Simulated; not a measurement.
Ti:
```cif
data_Ti3
_chemical_formula_sum 'Ti3'
_space_group_name_H-M_alt 'P6/mmm'
_space_group_IT_number 191
_space_group_name_Hall '-P 6 2'
_cell_length_a 4.49508
_cell_length_b 4.49508
_cell_length_c 2.78557
_cell_angle_alpha 90.000
_cell_angle_beta 90.000
_cell_angle_gamma 120.000
loop_
_atom_site_label
_atom_site_type_symbol
_atom_site_symmetry_multiplicity
_atom_site_Wyckoff_symbol
_atom_site_fract_x
_atom_site_fract_y
_atom_site_fract_z
_atom_site_occupancy
Ti1 Ti 1 a 0.00000 0.00000 0.00000 1
Ti2 Ti 2 d 0.33333 0.66667 0.50000 1
```

Relaxed with PBE+D3(BJ).

Task: Which orbitals make up the states near the Fermi level in plane-wave PAW PBE+D3(BJ)?

Result: Within 0.5 eV of the Fermi level: Ti 3d 90 %. Projections are on Löwdin-orthogonalised atomic valence shells; empty p or d shells of many metals are not among them.

Task: Tabulate the density of states.

Result: States/eV per cell of 3 atoms, in 0.25 eV bins, energy from the Fermi level.

```
E (eV)  total  Ti 3d  Ti 4s  Ti 3p
------  -----  -----  -----  -----
-6.35    0.00   0.00   0.00   0.00
-6.10    0.06   0.00   0.04   0.00
-5.85    0.14   0.00   0.11   0.00
-5.60    0.20   0.00   0.16   0.00
-5.35    0.25   0.00   0.20   0.00
-5.10    0.30   0.01   0.24   0.01
-4.85    0.35   0.01   0.29   0.01
-4.60    0.40   0.02   0.33   0.01
-4.35    0.46   0.03   0.38   0.01
-4.10    0.53   0.05   0.43   0.02
-3.85    0.66   0.09   0.51   0.02
-3.60    0.71   0.13   0.52   0.02
-3.35    0.82   0.19   0.57   0.02
-3.10    1.12   0.37   0.70   0.03
-2.85    1.85   0.94   0.85   0.03
-2.60    2.89   1.92   0.89   0.03
-2.35    2.44   1.68   0.70   0.03
-2.10    3.93   3.12   0.71   0.03
-1.85    3.48   2.94   0.43   0.03
-1.60    4.45   3.93   0.35   0.04
-1.35    3.83   3.52   0.16   0.03
-1.10    4.06   3.73   0.13   0.03
-0.85    4.75   4.28   0.15   0.04
-0.60    5.52   4.91   0.18   0.04
-0.35    2.87   2.56   0.13   0.02
-0.10    2.10   1.79   0.15   0.01
0.15     3.94   3.60   0.19   0.02
0.40     4.84   4.43   0.22   0.02
0.65     5.00   4.49   0.25   0.02
0.90     4.50   4.10   0.15   0.02
1.15     9.05   8.42   0.20   0.03
1.40     4.65   4.34   0.13   0.01
1.65     4.20   3.97   0.11   0.01
1.90     2.29   2.16   0.06   0.00
```

This is a known high-pressure phase of the composition, computed here at zero pressure and temperature. Symmetry was held in the PBE+D3(BJ) relaxation; whether a distortion lowers the energy is not shown. No spin polarisation was allowed. The pairwise dispersion correction was not fitted to metals.

Potentials: the later of the program's two PAW sets.
